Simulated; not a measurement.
Si₂W:
```
Si2W
1.0
   -1.59289     1.59289     3.88623
    1.59289    -1.59289     3.88623
    1.59289     1.59289    -3.88623
Si W
2 1
Cartesian
  0.00000   0.00000   2.60137
  0.00000   0.00000   5.17109
  0.00000   0.00000   0.00000
```

This is the LDA-relaxed structure.

Q: All from LDA (plane waves, PAW), unless another level is named. Give the highest zone-centre frequency.

A: 451 cm^-1.

Q: Give the bulk modulus (Birch–Murnaghan fit).

A: 238 GPa.

Space group I4/mmm (MoSi2 or CaC2 type). Symmetry was held in the LDA relaxation. The run is not spin-polarised. As this level gives no gap, phonon frequencies hold no LO–TO term and depend on the k-mesh and smearing (Fermi–Dirac, 0.1 eV here). Spin–orbit coupling is left out wherever it is not named.

Potentials: the earlier of the program's two PAW sets. The files were generated under PBE; for other functionals the program regenerates the frozen cores, and for LDA and PBEsol the local potential too.
